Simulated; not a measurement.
# Ni3RuN3 under compression: one row to predict

It was reached by relaxing an invented guess, and it needn't be the stable form of this composition.

All numbers below come from DFT PBE, scalar-relativistic, plane waves, PAW. Cutoff 420 eV, Γ-centred 8×8×6 mesh (7-atom cell), Gaussian smearing of 0.10 eV, no spin polarisation.

Space group P4mm (No. 99). a = 3.744 Å, b = 3.744 Å, c = 5.148 Å, α = 90.00°, β = 90.00°, γ = 90.00°
| atom | site | symmetry | x | y | z |
| --- | --- | --- | --- | --- | --- |
| Ni | 2c | 2mm. | 0.0000 | 0.5000 | 0.4566 |
| Ni | 1b | 4mm | 0.5000 | 0.5000 | 0.8226 |
| Ru | 1a | 4mm | 0.0000 | 0.0000 | 0.0423 |
| N | 2c | 2mm. | 0.0000 | 0.5000 | 0.8438 |
| N | 1a | 4mm | 0.0000 | 0.0000 | 0.4062 |

The cell was set to several volumes, with shape and atoms relaxed at each where symmetry leaves them free. Pressure is positive in compression, and energies count from the lowest row. No row has a gap on its mesh.

| row | V (Å³/atom) | P (GPa) | ΔE (meV/atom) |
| --- | --- | --- | --- |
| 1 | 9.070 | 32.58 | 114.7 |
| 2 | 9.379 | ? | ? |
| 3 | 9.689 | 14.20 | 25.8 |
| 4 | 9.998 | 6.56 | 6.0 |
| 5 | 10.307 | 0.01 | 0.0 |
| 6 | 10.616 | -5.54 | 5.7 |
| 7 | 10.926 | -10.24 | 21.1 |
| 8 | 11.338 | -15.44 | 54.5 |

**Question.** Find B = −V·ΔP/ΔV from rows 4 and 6 and from rows 1 and 3, and from the two its slope B′ and its value B0 at zero pressure.

**Answer.** Rows 4 and 6 give −(9.998 + 10.616)/2 × (-5.54 − (6.56))/(10.616 − 9.998) = 201.8 GPa at a mean pressure of 0.51 GPa. Rows 1 and 3 give −(9.070 + 9.689)/2 × (14.20 − (32.58))/(9.689 − 9.070) = 278.5 GPa at a mean pressure of 23.39 GPa. So B′ = (278.5 − 201.8)/(23.39 − (0.51)) = 3.35 and B0 = 201.8 − 3.35 × (0.51) = 200.1 GPa. A third-order Birch–Murnaghan fit to all the energies gives B0 = 199.5 GPa and B′ = 4.0.

**Question.** Estimate the pressure and energy of row 2.

**Answer.** From row 5, V0 = 10.307 × (1 + (0.01)/200.1) = 10.308 Å³/atom. Murnaghan's form P = (B0/B′)·[(V0/V)^B′ − 1] gives (200.1/3.35) × [(10.308/9.379)^3.35 − 1] = 22.23 GPa; the computed pressure is 22.92 GPa, so the estimate is off by -0.69 GPa. The work of compression from row 3, with the mean of the two pressures, gives ΔE = 25.8 + (22.23 + 14.20)/2 × (9.689 − 9.379)/160.2 × 1000 = 61.0 meV/atom (1 eV/Å³ = 160.2 GPa); the computed value is 61.5 meV/atom.

Trial moments died out on the coarse mesh, so the last step has no spin; another magnetic start might hold. All volumes keep the k mesh of the relaxed cell. A later test with randomly moved atoms came back to the same energy, though modes that don't fit the test's cell weren't probed.

Cost: 9 of the runs behind this (inputs of 7 atoms; 1 unconverged or failed) lasted 98 s to 3.3 min of wall time each (median 2.1 min), on one thread of Arm Neoverse V2. Of these: PBE fixed-volume relaxation (7 runs), 98 s to 2.7 min each; PBE cell relaxation, 2.5 min. Launch command: `dft run input.yaml --threads 1 --pin off --max-ram 2560MiB --backend cpu --events-out ev --progress --plain --runs-dir out`. Each time covers all that its run computed. The hosts were shared with other jobs. The program was a development build.
